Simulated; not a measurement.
Computed with an electronic-structure code (plane waves, PAW, 420 eV cutoff): PBE+U (U_eff = 6 eV on X's open shell), scalar-relativistic, collinear spin, Γ-centred 8×8×8 mesh, 0.05 eV Gaussian smearing; PAW files: the program's generated set soft_2.

A crystal of composition XSb, relaxed at this level of theory, gives this pattern between 10° and 80°.

Cu Kα1 powder pattern (kinematic, no thermal factors).
2θ (°) (relative intensity): 20.59 (100), 23.82 (1), 33.94 (85), 40.03 (55), 48.76 (15), 53.47 (23), 60.74 (31), 64.85 (17), 71.43 (10), 75.25 (17)

Q: Which lattice and cell does the pattern come from?

A: Cubic, space group F-43m (No. 216), a = 7.464 Å, b = 7.464 Å, c = 7.464 Å, α = 90.00°, β = 90.00°, γ = 90.00°. The line positions fix the lattice at most, not the space group, and lines under 1 % of the strongest aren't listed; this is the group of the computed cell.

The calculation on XSb, where X is one element, gave:

```
Band gap                                     : zero (metallic)
Density of states at the Fermi level         : about 2 states/(eV·atom)
Magnetic state                               : ferromagnetic
Site spin moments                            : X 7.01; Sb 0.45 μB
Spin moment of the cell                      : 8.00 μB
Bader charges                                : X 1.21; Sb -1.21 e
f electrons (orthogonalised atomic orbitals) : X 7.00
Bulk modulus (Birch–Murnaghan)               : 18.2 GPa
Pressure derivative B0′                      : 4.0
```

Sites: X on 4a, Sb on 4d.

Q: Which element is X?
A. Pm
B. Eu
C. Sm
D. Tb

A: B. X is Eu, so the compound is EuSb.

This is a trial structure made by placing the elements on a prototype's sites, so it needn't be the stable form.

For elements this heavy, spin–orbit coupling would shift levels and gaps; it isn't included here. The run wasn't fully tested for a lower electronic state. Site moments are of spin, integrated over atomic spheres. The moments were started parallel, and the real magnetic order may be another.

Cost: 8 of the runs behind this (inputs of 2 atoms) took 17 to 52 s of wall time each (median 17 s), on 2 threads of Arm Neoverse V1. Launch command: `dft run input.yaml --threads 2 --pin off --max-ram 2662MiB --backend cpu --events-out ev --progress --plain --runs-dir out`. The hosts were shared, and the program was a development build.
